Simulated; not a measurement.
SiNF:
```yaml
crystal:
  lattice:
    - [2.88723, 0.00000, 0.00000]
    - [-1.44361, 2.50041, 0.00000]
    - [0.00000, 0.00000, 4.57100]
  atoms:
    - { symbol: Si, position: [0.00000, 0.00000, 0.36527] }
    - { symbol: N, position: [0.66667, 0.33333, 0.27133] }
    - { symbol: F, position: [0.00000, 0.00000, 0.71506] }
```

This is the LDA-relaxed structure. x, y and z are the axes in which the lattice vectors are written.

All from the unnamed program at the LDA level (PAW), unless another level is named. Give the piezoelectric stress constants (proper, relaxed ions, C/m²).

e15 = e22 = e24 = 0.11, e16 = e21 = -0.11, e31 = e32 = -0.29, e33 = 0.71.

What about the highest zone-centre frequency (without LO–TO term)?

895 cm⁻¹.

Give the vibrational entropy at 300 K.

14.5 J/(K·mol of atoms).

Give the elastic constants (relaxed ions, GPa).

C11 = 387, C12 = 128, C13 = 17.6, C14 = 0.3, C33 = 43.6, C44 = 11.3.

Space group P3m1. The start of the workflow was typed in or built on a structure type; neither database checked (COD, Materials Project) lists it. Whether it is the stable phase at ambient conditions was not checked. Symmetry was held in the LDA relaxation; its stability against distortions is not shown here. The volume moved by -28 % from the start of the relaxation. A crystal of weakly bound layers computed without a dispersion correction: the cell and the soft elastic constants depend strongly on that. Signs of piezoelectric constants follow the polarity of the cell as given.

Potentials: the earlier of the program's two PAW sets. The files were generated under PBE; for other functionals the program regenerates the frozen cores, and for LDA and PBEsol the local potential too.
